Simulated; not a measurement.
A run. Input:

Input:
```yaml
crystal:
  lattice:
    - [3.5038733434, 0.0, 0.0]
    - [-1.7519366717, 3.034443327, 0.0]
    - [0.0, 0.0, 5.4554400371]
  atoms:
    - { symbol: Lu, position: [0.3333333333, 0.6666666667, 0.75] }
    - { symbol: Lu, position: [0.6666666667, 0.3333333333, 0.25] }
kpoints:
  mp_grid: { grid: [13, 13, 8] }
  band_path:
    path:
      - [[0.0, 0.0, 0.0], [0.5, 0.0, 0.0], [0.3333333333, 0.3333333333, 0.0], [0.0, 0.0, 0.0], [0.0, 0.0, 0.5], [0.5, 0.0, 0.5], [0.3333333333, 0.3333333333, 0.5], [0.0, 0.0, 0.5]]  # Γ-M-K-Γ-A-L-H-A
      - [[0.5, 0.0, 0.5], [0.5, 0.0, 0.0]]  # L-M
      - [[0.3333333333, 0.3333333333, 0.5], [0.3333333333, 0.3333333333, 0.0]]  # H-K
    npoints: 12
hamiltonian:
  xc: r2scan
  pseudopotentials: { kind: paw }
scf:
  n_extra_bands: 8
  convergence: { dr2_threshold: 0.0000000001 }
  occupations: { method: gaussian, width: 0.1 }
checkpoint: { write: metal.run }
output:
  forces: true
  stress: true
  eigenvalues: true
  cutoff_correction: 700 eV
  dos:
    e_range: [-15.0, 12.0]
    de: 0.05
    nscf_kmesh: { grid: [20, 20, 12] }
    projected: { site_lists: { cell: [Lu] } }
```

Output (shortened):

```
Lu: projections on atomic orbitals take those of the free atom [Kr 4d10] 4f14 5s2 5p6 5d1 6s2, of charge +0.00 (hamiltonian.pseudopotentials.projection_atoms) …
Pseudopotential: Lu, paw, valence charge 25
Functional definition: r2SCAN
Crystal: 2 atoms, lattice volume = 58.004 Å³
Basis set: ecut = 500 eV, 1459 PW (Γ), exchange–correlation on 108×108×160 points (64 copies of the dense FFT grid, shifted against one another)
Bands: 33, of which v1, the nominal top of the filled ones, is band 25 counted from 1 (24 counted from 0)
Symmetry: 24 space group operations
Space group: P63/mmc (ITA 194), of the structure as read, at distance tolerance 3.9e-5 Å
k-points: 105 of 1352
SCF iter   1: F=—  HF=-29487.412003 eV  |F-HF|=—  |Δ(HF+E_count)|=         —  Δρ=9.28e-3  dr2=3.04e-2  dr2_τ=2.09e-2  ethr=1.77e-3  ⟨swp⟩=6.0  Hψ=14238  notcnv=0  defer=18
preconditioner: auto → Kerker (q_TF=auto, 2.662 Å⁻¹)
SCF iter   2: F=—  HF=-29487.410764 eV  |F-HF|=—  |Δ(HF+E_count)|=   1.24e-3  Δρ=6.49e-3  dr2=1.10e-2  dr2_τ=4.46e-3  ethr=6.08e-5  ⟨swp⟩=3.8  Hψ=10571  notcnv=0  defer=214
SCF iter   3: F=—  HF=-29487.399181 eV  |F-HF|=—  |Δ(HF+E_count)|=   1.16e-2  Δρ=3.56e-3  dr2=3.20e-3  dr2_τ=2.89e-4  ethr=2.20e-5  ⟨swp⟩=2.0  Hψ=7216  notcnv=0  defer=214
SCF iter   4: F=—  HF=-29487.401381 eV  |F-HF|=—  |Δ(HF+E_count)|=   2.20e-3  Δρ=7.89e-4  dr2=3.35e-4  dr2_τ=1.21e-5  ethr=6.40e-6  ⟨swp⟩=2.0  Hψ=5876  notcnv=0  defer=214
SCF iter   5: F=—  HF=-29487.401285 eV  |F-HF|=—  |Δ(HF+E_count)|=   9.56e-5  Δρ=2.37e-4  dr2=4.16e-5  dr2_τ=1.53e-6  ethr=6.70e-7  ⟨swp⟩=2.0  Hψ=5876  notcnv=0  defer=214
SCF iter   6: F=—  HF=-29487.401293 eV  |F-HF|=—  |Δ(HF+E_count)|=   7.74e-6  Δρ=6.40e-5  dr2=1.47e-6  dr2_τ=4.93e-7  ethr=8.32e-8  ⟨swp⟩=2.0  Hψ=5467  notcnv=0  defer=214
SCF iter   7: F=—  HF=-29487.401286 eV  |F-HF|=—  |Δ(HF+E_count)|=   6.45e-6  Δρ=7.51e-6  dr2=2.23e-8  dr2_τ=4.00e-9  ethr=2.95e-9  ⟨swp⟩=2.1  Hψ=6089  notcnv=0  defer=214
SCF iter   8: F=—  HF=-29487.401286 eV  |F-HF|=—  |Δ(HF+E_count)|=   7.70e-9  Δρ=2.42e-6  dr2=2.82e-9  dr2_τ=6.34e-10  ethr=4.47e-11  ⟨swp⟩=2.1  Hψ=5882  notcnv=0  defer=214
SCF iter  10: F=-29487.401286 eV  HF=-29487.401286 eV  |F-HF|=7.28e-12  |Δ(HF+E_count)|=  4.00e-11  Δρ=1.73e-7  dr2=1.76e-11  dr2_τ=1.02e-12  ethr=1.00e-12  ⟨swp⟩=11.9  Hψ=18369  notcnv=0
SCF 1 converged in 10 iterations: F = -29487.401286 eV  dr2 = 1.76e-11
NSCF: frozen V_eff on 111 k-points
NSCF: frozen V_eff on 308 k-points
SCF converged after 10 iterations
Free energy (F): -29487.401286 eV
Harris-Foulkes:  -29487.401286 eV  (|F-HF|=7.28e-12)
Internal energy: -29487.384265 eV  (E = F + TS)
E sigma→0 (E₀):  -29487.392776 eV
Entropy (-TS):   -0.017022 eV (-8.511 meV/atom)
Estimated correction to a cutoff of 700 eV: -0.002906 eV
Fermi energy:    13.694428 eV
--- Per-component energies (eV) ---
  E_band       = -28.172573
  E_kinetic    = 836.873274
  E_local      = -13447.791499  (includes V_loc(G=0)·N_el)
  E_nonlocal   = 1140.576612
  E_hartree    = 5634.103028
  E_xc         = -427.453170
  E_vxc        = -582.199625  (∫ρ·V_xc dr)
  E_paw        = -14767.618696  (= ΣΔE_a)
  E_vpaw       = 724.323532  (= ΣTr[D̂ρ^β])
  E_aug_tail   = 0.000026  (compensation charges beyond the density's cutoff)
  E_vtau       = 31.839325  (kinetic-family band-sum trace: ∫τ·v_τ [+ j·A + Jᵃ·Aᵃ] dr)
  E_ewald      = -8457.428886
  E_core_change = 1.355046  (= ΣΔE_core)
  E_smearing   = -0.017022  (= −TS)
  E_closure    = 0.000000  (closes the sum)
  Σ components = -29487.401286   (vs F -29487.401286, Δ=0.00e0)
  [band-id]    e_kinetic+e_local+e_nonlocal+2·e_hartree+e_vxc+e_vpaw+e_augmentation_tail+e_vtau = -28.172298   (vs E_band -28.172573, Δ=2.74e-4)
--- Forces (eV/Å), atoms counted from 1 ---
  atom   1  Lu     0.00000000     0.00000000     0.00000000
  atom   2  Lu     0.00000000     0.00000000     0.00000000
  max |Σ_I F_I| component: 9.25e-18 eV/Å
--- Stress (GPa, compression-positive) ---
        0.000220       0.000000       0.000000
        0.000000       0.000220       0.000000
        0.000000       0.000000      -0.003759
  P = ⅓ Tr σ = -0.0011 GPa (-0.011 kbar)
--- Band table (eV; the first three rows and the last of 105) ---
  k-point 0: bands = ["-44.0954", "-44.0557", "-14.4326", "-13.9790", "-13.9790", "-13.8916", "-13.8916", "-13.8627", "7.4004", "8.7118", "8.7226", "8.7311", "8.7550", "8.7550", "8.7614", "8.7614", "8.7737", "8.7737", "8.7805", "8.8060", "8.8060", "8.8265", …
  k-point 1: bands = ["-44.0939", "-44.0573", "-14.4120", "-13.9757", "-13.9757", "-13.8950", "-13.8950", "-13.8856", "7.5225", "8.7078", "8.7282", "8.7291", "8.7461", "8.7461", "8.7674", "8.7674", "8.7731", "8.7731", "8.7799", "8.8104", "8.8104", "8.8267", …
  k-point 2: bands = ["-44.0896", "-44.0616", "-14.3531", "-13.9663", "-13.9663", "-13.9504", "-13.9045", "-13.9045", "7.8790", "8.7041", "8.7209", "8.7386", "8.7386", "8.7404", "8.7557", "8.7557", "8.7772", "8.7884", "8.7884", "8.8164", "8.8164", "8.8272", …
  k-point 104: bands = ["-44.0563", "-44.0563", "-14.3140", "-14.3140", "-14.1601", "-14.1601", "-13.9564", "-13.9564", "8.7483", "8.7483", "8.7533", "8.7533", "8.7571", "8.7571", "8.7652", "8.7652", "8.7763", "8.7763", "8.7821", "8.7821", "8.8066", "8.8066", …
```

Cost: about 50 core-seconds (a rough figure) on shared cores.

Space group P6_3/mmc (hcp (Mg type)). The r²SCAN relaxation kept the symmetry of its start. Spin–orbit coupling is left out wherever it is not named.

Potentials: the later of the program's two PAW sets.

The program is a plane-wave DFT code.
